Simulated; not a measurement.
# A substitution in Ac2Se

All numbers are results of PBEsol, scalar-relativistic (spin polarisation where moments were expected) in a plane-wave PAW code at 600 eV, Gaussian smearing of 0.05 eV, not measurements.

Ac2Se was relaxed to zero pressure in the antiCdI2 structure, built from a prototype.

Symmetry: P-3m1, No. 164, trigonal system. The conventional cell has a = 4.207 Å, b = 4.207 Å, c = 7.330 Å, α = 90.00°, β = 90.00°, γ = 120.00°. Ac (site symmetry 3m) is surrounded by 3 Se at 3.12 Å. Around Se (site symmetry -3m) lie 6 Ac at 3.12 Å. Neighbours are those within 15 % of a site's shortest distance, so a longer bond may be listed from one end only.

Results for Ac2Se: a (Å) 4.207, c (Å) 7.330, V (Å³/atom) 37.45, shortest unlike bond (Å) 3.12, gap (eV) metal, B0 (GPa) 37, E_f (eV/atom) -1.08.

**Question.** All Se is replaced by Te and the cell relaxed again in the same space group. What comes out?

**Answer.** Ac2Te: a (Å) 4.288, c (Å) 7.699, V (Å³/atom) 40.86, shortest unlike bond (Å) 3.32, gap (eV) metal, B0 (GPa) 35, E_f (eV/atom) -0.83.

The volume changes by +9.1 %, or +3.0 % in mean length, and the shortest unlike bond by 0.20 Å. The bulk modulus goes from 36.7 to 34.6 GPa. The formation energy moves by 0.25 eV/atom, so Ac2Se is the more strongly bound against its own elements. That goes with its larger difference in electronegativity (Pauling: Se 2.55, Te 2.10, Ac 1.10).

Whether Ac2Se and Ac2Te form in this structure isn't claimed. The heavy elements are treated without spin–orbit coupling. All functionals run on datasets generated with PBE. E_f is the formation energy from the elements run alike, at 0 K, without zero-point energy or dispersion between the molecules, chains or layers of the solid elements; it is good to about 0.01 eV/atom as a calculation.

All runs used the PAW datasets of the set soft_2.

Wall time of the runs with 3 atoms in the input, where recorded: PBEsol fixed-volume relaxation (8 runs), 13 to 17 s each; PBEsol single point (2 runs), 25 s each. They ran on 4 threads of Arm Neoverse V1. Launch command: `dft run input.yaml --threads 4 --pin off --max-ram 4096MiB --backend cpu --events-out ev --progress --plain --runs-dir out`. The times give a sense of scale, and aren't a controlled comparison. The hosts were shared, so the times are rough. The program was a development build.
